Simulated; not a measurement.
Input:

Input:
```yaml
crystal:
  lattice:
    - [3.1056452527, 0.0, 0.0]
    - [-1.5528226263, 2.689567684, 0.0]
    - [0.0, 0.0, 10.0512663803]
  atoms:
    - { symbol: Li, position: [0.0, 0.0, 0.0] }
    - { symbol: Li, position: [0.0, 0.0, 0.5] }
    - { symbol: Li, position: [0.3333333333, 0.6666666667, 0.25] }
    - { symbol: Li, position: [0.6666666667, 0.3333333333, 0.75] }
kpoints:
  mp_grid: { grid: [15, 15, 4] }
hamiltonian:
  xc: r2scan
  pseudopotentials: { kind: paw }
scf:
  occupations: { method: gaussian, width: 0.1 }
relax:
  f_tol: 0.01
  max_steps: 60
  cell: { stress_tol: 0.008 }
output: { eigenvalues: true }
```

Output (shortened):

```
Pseudopotential: Li, paw, valence charge 3
Functional definition: r2SCAN
Crystal: 4 atoms, lattice volume = 83.957 Å³
Basis set: ecut = 500 eV, 2137 PW (Γ), exchange–correlation on 96×96×300 points (64 copies of the dense FFT grid, shifted against one another)
Bands: 10, of which v1, the nominal top of the filled ones, is band 6 counted from 1 (5 counted from 0)
Symmetry: 24 space group operations
Space group: P63/mmc (ITA 194), of the structure as read, at distance tolerance 4.4e-5 Å
k-points: 81 of 900
SCF iter   1: F=—  HF=-820.542169 eV  |F-HF|=—  |Δ(HF+E_count)|=         —  Δρ=2.25e-3  dr2=1.28e-3  dr2_τ=1.27e-3  ethr=1.77e-3  ⟨swp⟩=4.1  Hψ=4420  notcnv=0
preconditioner: auto → none
SCF iter   2: F=—  HF=-820.541158 eV  |F-HF|=—  |Δ(HF+E_count)|=   1.01e-3  Δρ=1.17e-3  dr2=4.26e-4  dr2_τ=3.40e-5  ethr=1.07e-5  ⟨swp⟩=2.0  Hψ=2245  notcnv=0  defer=23
SCF iter   3: F=—  HF=-820.541332 eV  |F-HF|=—  |Δ(HF+E_count)|=   1.74e-4  Δρ=1.36e-4  dr2=1.15e-5  dr2_τ=1.44e-6  ethr=3.55e-6  ⟨swp⟩=2.0  Hψ=1280  notcnv=0  defer=23
SCF iter   4: F=—  HF=-820.541345 eV  |F-HF|=—  |Δ(HF+E_count)|=   1.28e-5  Δρ=2.64e-5  dr2=1.98e-6  dr2_τ=1.35e-8  ethr=9.59e-8  ⟨swp⟩=2.0  Hψ=1279  notcnv=0  defer=23
iter 5 did not close the SCF: its close was put off for the readings that it lacked (scf_convergence_deferred on its scf_iter line)
SCF iter   5: F=-820.541344 eV  HF=-820.541344 eV  |F-HF|=1.06e-8  |Δ(HF+E_count)|=   5.29e-7  Δρ=5.24e-6  dr2=2.04e-8  dr2_τ=1.73e-9  ethr=1.65e-8  ⟨swp⟩=1.8  Hψ=898  notcnv=0  defer=23
SCF iter   6: F=-820.541344 eV  HF=-820.541344 eV  |F-HF|=8.99e-11  |Δ(HF+E_count)|=   2.03e-8  Δρ=9.35e-7  dr2=3.87e-10  dr2_τ=5.02e-11  ethr=1.70e-10  ⟨swp⟩=1.6  Hψ=2663  notcnv=0
SCF 1 converged in 6 iterations: F = -820.541344 eV  dr2 = 3.87e-10
relax step   1: F+E_penalty+E_count = -820.54134425 eV  Δ(F+E_penalty+E_count) = +0.000e0 eV  max|allowed force component| = 1.243e-17 eV/Å  Δτ_max = 0.0000 Å  P = -0.007 GPa  Ω = 83.957 Å³  (6 SCF iters, dr2 threshold 1.00e-7 eV, accepted)
Crystal: 4 atoms, lattice volume = 83.928 Å³
iter 1 solved again at ethr=2.54e-8 eV; its pass at ethr=3.10e-3 eV (dr2=3.05e-6 eV) is discarded
SCF iter   1: F=—  HF=-820.541682 eV  |F-HF|=—  |Δ(HF+E_count)|=         —  Δρ=4.76e-5  dr2=2.76e-6  dr2_τ=5.25e-6  ethr=2.54e-8  ⟨swp⟩=2.0  Hψ=5979  notcnv=0
preconditioner: auto → none
SCF iter   2: F=—  HF=-820.541725 eV  |F-HF|=—  |Δ(HF+E_count)|=   4.30e-5  Δρ=2.73e-5  dr2=9.02e-7  dr2_τ=7.32e-9  ethr=2.30e-8  ⟨swp⟩=2.0  Hψ=1317  notcnv=0
SCF iter   3: F=-820.541725 eV  HF=-820.541725 eV  |F-HF|=7.17e-8  |Δ(HF+E_count)|=   3.58e-7  Δρ=3.27e-6  dr2=1.29e-8  dr2_τ=3.36e-9  ethr=5.89e-10  ⟨swp⟩=2.0  Hψ=2916  notcnv=0
SCF 2 converged in 3 iterations: F = -820.541725 eV  dr2 = 1.29e-8
relax step   2: F+E_penalty+E_count = -820.54172503 eV  Δ(F+E_penalty+E_count) = -3.808e-4 eV  max|allowed force component| = 1.128e-17 eV/Å  Δτ_max = 0.0000 Å  P = -0.003 GPa  Ω = 83.928 Å³  energy of the carried Pulay correction = +5.576e-7 eV  (3 SCF …
Crystal: 4 atoms, lattice volume = 83.891 Å³
Basis set: ecut = 500 eV, 2161 PW (Γ), exchange–correlation on 96×96×300 points (64 copies of the dense FFT grid, shifted against one another)
iter 1 solved again at ethr=7.18e-8 eV; its pass at ethr=3.10e-3 eV (dr2=8.62e-6 eV) is discarded
SCF iter   1: F=—  HF=-820.541798 eV  |F-HF|=—  |Δ(HF+E_count)|=         —  Δρ=7.96e-5  dr2=7.70e-6  dr2_τ=2.01e-5  ethr=7.18e-8  ⟨swp⟩=2.0  Hψ=6002  notcnv=0
preconditioner: auto → none
SCF iter   2: F=—  HF=-820.541954 eV  |F-HF|=—  |Δ(HF+E_count)|=   1.56e-4  Δρ=4.57e-5  dr2=2.55e-6  dr2_τ=2.64e-8  ethr=6.42e-8  ⟨swp⟩=2.0  Hψ=1323  notcnv=0
SCF iter   3: F=—  HF=-820.541955 eV  |F-HF|=—  |Δ(HF+E_count)|=   9.94e-7  Δρ=6.31e-6  dr2=6.42e-8  dr2_τ=1.22e-8  ethr=2.13e-8  ⟨swp⟩=2.8  Hψ=1307  notcnv=0
SCF iter   4: F=-820.541955 eV  HF=-820.541955 eV  |F-HF|=3.30e-8  |Δ(HF+E_count)|=   2.34e-7  Δρ=2.65e-6  dr2=5.91e-9  dr2_τ=1.22e-9  ethr=2.67e-10  ⟨swp⟩=4.2  Hψ=2713  notcnv=0
SCF 3 converged in 4 iterations: F = -820.541955 eV  dr2 = 5.91e-9
relax step   3: F+E_penalty+E_count = -820.54195532 eV  Δ(F+E_penalty+E_count) = -2.303e-4 eV  max|allowed force component| = 4.626e-18 eV/Å  Δτ_max = 0.0000 Å  P = +0.001 GPa  Ω = 83.891 Å³  energy of the carried Pulay correction = +1.228e-6 eV  (4 SCF …
Crystal: 4 atoms, lattice volume = 83.901 Å³
iter 1 solved again at ethr=2.56e-9 eV; its pass at ethr=3.10e-3 eV (dr2=3.07e-7 eV) is discarded
SCF iter   1: F=—  HF=-820.541965 eV  |F-HF|=—  |Δ(HF+E_count)|=         —  Δρ=1.49e-5  dr2=2.72e-7  dr2_τ=5.74e-7  ethr=2.56e-9  ⟨swp⟩=2.0  Hψ=5977  notcnv=0
preconditioner: auto → none
SCF iter   2: F=—  HF=-820.541971 eV  |F-HF|=—  |Δ(HF+E_count)|=   5.31e-6  Δρ=8.95e-6  dr2=9.62e-8  dr2_τ=5.98e-10  ethr=2.27e-9  ⟨swp⟩=2.0  Hψ=1320  notcnv=0
SCF iter   3: F=—  HF=-820.541971 eV  |F-HF|=—  |Δ(HF+E_count)|=   3.71e-8  Δρ=1.56e-6  dr2=2.72e-9  dr2_τ=4.89e-10  ethr=8.01e-10  ⟨swp⟩=2.8  Hψ=1316  notcnv=0
SCF iter   4: F=-820.541971 eV  HF=-820.541971 eV  |F-HF|=1.13e-9  |Δ(HF+E_count)|=   1.22e-8  Δρ=6.05e-7  dr2=3.32e-10  dr2_τ=3.21e-11  ethr=1.94e-11  ⟨swp⟩=3.7  Hψ=2258  notcnv=0
SCF 4 converged in 4 iterations: F = -820.541971 eV  dr2 = 3.32e-10
relax step   4: F+E_penalty+E_count = -820.54197080 eV  Δ(F+E_penalty+E_count) = -1.549e-5 eV  max|allowed force component| = 4.626e-18 eV/Å  Δτ_max = 0.0000 Å  P =  0.000 GPa  Ω = 83.901 Å³  energy of the carried Pulay correction = +1.031e-6 eV  (4 SCF …
Crystal: 4 atoms, lattice volume = 83.901 Å³
iter 1 solved again at ethr=5.97e-10 eV; its pass at ethr=3.10e-3 eV (dr2=7.16e-8 eV) is discarded
SCF iter   1: F=—  HF=-820.541991 eV  |F-HF|=—  |Δ(HF+E_count)|=         —  Δρ=4.17e-5  dr2=2.70e-8  dr2_τ=1.82e-9  ethr=5.97e-10  ⟨swp⟩=3.2  Hψ=7041  notcnv=0
preconditioner: auto → none
SCF iter   2: F=—  HF=-820.541976 eV  |F-HF|=—  |Δ(HF+E_count)|=   1.53e-5  Δρ=2.09e-5  dr2=6.98e-9  dr2_τ=4.67e-8  ethr=2.25e-10  ⟨swp⟩=2.0  Hψ=1325  notcnv=0
SCF iter   3: F=—  HF=-820.541971 eV  |F-HF|=—  |Δ(HF+E_count)|=   5.28e-6  Δρ=1.66e-6  dr2=1.14e-9  dr2_τ=2.67e-10  ethr=5.81e-11  ⟨swp⟩=2.0  Hψ=1325  notcnv=0
SCF iter   4: F=—  HF=-820.541971 eV  |F-HF|=—  |Δ(HF+E_count)|=   2.80e-8  Δρ=2.60e-7  dr2=3.26e-11  dr2_τ=5.32e-12  ethr=9.52e-12  ⟨swp⟩=1.9  Hψ=986  notcnv=0
SCF iter   5: F=-820.541971 eV  HF=-820.541971 eV  |F-HF|=1.97e-11  |Δ(HF+E_count)|=  1.20e-10  Δρ=5.14e-8  dr2=5.36e-13  dr2_τ=3.31e-13  ethr=1.00e-12  ⟨swp⟩=2.9  Hψ=3118  notcnv=0
SCF 5 converged in 5 iterations: F = -820.541971 eV  dr2 = 5.36e-13
relax step   5: F+E_penalty+E_count = -820.54197058 eV  Δ(F+E_penalty+E_count) = +2.180e-7 eV  max|allowed force component| = 3.180e-18 eV/Å  Δτ_max = 0.0000 Å  P =  0.000 GPa  Ω = 83.901 Å³  stress off target by 5.18e-3 GPa  SCF on the basis re-selected at …
basis re-selected at this cell: Δ(F+E_penalty+E_count) = +2.180e-7 eV, ΔP =  0.000 GPa vs the last step
the relaxation is at rest under the 24 symmetry operations that the run kept from its start: a minimum is not shown …
SCF converged after 5 iterations
Stability not checked: this state was not tested for a lower state beside it, because too few of the mixer's solves of this state at the end of the SCF gave a …
Free energy (F): -820.541971 eV
Harris-Foulkes:  -820.541971 eV  (|F-HF|=1.97e-11)
Internal energy: -820.532518 eV  (E = F + TS)
E sigma→0 (E₀):  -820.537244 eV
Entropy (-TS):   -0.009453 eV (-2.363 meV/atom)
Fermi energy:    0.970456 eV
--- Per-component energies (eV) ---
  E_band       = -379.566003
  E_kinetic    = 84.518094
  E_local      = -533.234034  (includes V_loc(G=0)·N_el)
  E_nonlocal   = -133.308943
  E_hartree    = 158.569956
  E_xc         = -38.361033
  E_vxc        = -54.656324  (∫ρ·V_xc dr)
  E_paw        = -87.268512  (= ΣΔE_a)
  E_vpaw       = -63.334575  (= ΣTr[D̂ρ^β])
  E_aug_tail   = -0.000406  (compensation charges beyond the density's cutoff)
  E_vtau       = 3.310273  (kinetic-family band-sum trace: ∫τ·v_τ [+ j·A + Jᵃ·Aᵃ] dr)
  E_ewald      = -271.447640
  E_smearing   = -0.009453  (= −TS)
  E_closure    = 0.000000  (closes the sum)
  Σ components = -820.541971   (vs F -820.541971, Δ=0.00e0)
  [band-id]    e_kinetic+e_local+e_nonlocal+2·e_hartree+e_vxc+e_vpaw+e_augmentation_tail+e_vtau = -379.566003   (vs E_band -379.566003, Δ=-5.39e-8)
--- Forces (eV/Å), atoms counted from 1 ---
  atom   1  Li     0.00000000     0.00000000     0.00000000
  atom   2  Li     0.00000000     0.00000000     0.00000000
  atom   3  Li     0.00000000     0.00000000     0.00000000
  atom   4  Li     0.00000000     0.00000000     0.00000000
  max |Σ_I F_I| component: 1.16e-18 eV/Å
--- Stress (GPa, compression-positive) ---
        0.002355       0.000000       0.000000
        0.000000       0.002355       0.000000
        0.000000       0.000000      -0.005183
  P = ⅓ Tr σ = -0.0002 GPa (-0.002 kbar)
--- Band table (eV; the first three rows and the last of 81) ---
  k-point 0: bands = ["-47.1894", "-47.1815", "-47.1809", "-47.1729", "-2.9165", "-1.7077", "-1.7069", "0.9585", "3.9281", "9.3583"]
  k-point 1: bands = ["-47.1888", "-47.1843", "-47.1780", "-47.1736", "-2.8406", "-2.2345", "-1.0397", "0.5355", "4.5268", "7.4957"]
  k-point 2: bands = ["-47.1870", "-47.1870", "-47.1753", "-47.1753", "-2.6131", "-2.6131", "-0.2589", "-0.2589", "5.8466", "5.8466"]
  k-point 80: bands = ["-47.1689", "-47.1689", "-47.1683", "-47.1683", "2.6439", "2.6439", "3.3257", "3.3257", "3.5919", "3.5919"]
--- Relaxed structure (4 steps of the walk, 4 accepted, 1 SCFs on fresh bases) ---
  F+E_penalty+E_count = -820.54197058 eV   max|allowed force component| = 3.180e-18 eV/Å   (the final SCF, on the basis selected at the relaxed cell)
  cell:  # Å, volume = 83.9008 Å³
    - [3.0914905038036804, -2.8735894600746024e-11, 0.0]
    - [-1.545745251876954, 2.6773093118667077, 0.0]
    - [0.0, 0.0, 10.136771266810445]
  atoms:
    - { symbol: Li, position: [0.0, 0.0, 0.0] }
    - { symbol: Li, position: [0.0, 0.0, 0.5] }
    - { symbol: Li, position: [0.33333333333333326, 0.6666666666666669, 0.25] }
    - { symbol: Li, position: [0.6666666666666667, 0.33333333333333337, 0.75] }
```

Cost: about 40 core-seconds (a rough figure) on shared cores.

Space group P6_3/mmc (dhcp (α-La type)). The first step of the workflow began from a Materials Project structure, measured or hypothetical; the Crystallography Open Database files this formula in space group No. 194, but the cells were not matched. It is not the phase usual at ambient conditions (space group No. 229). The cell was relaxed with r²SCAN under the symmetry of its start; whether a distortion lowers the energy is not shown.

Potentials: the later of the program's two PAW sets.

The program is a plane-wave DFT code.
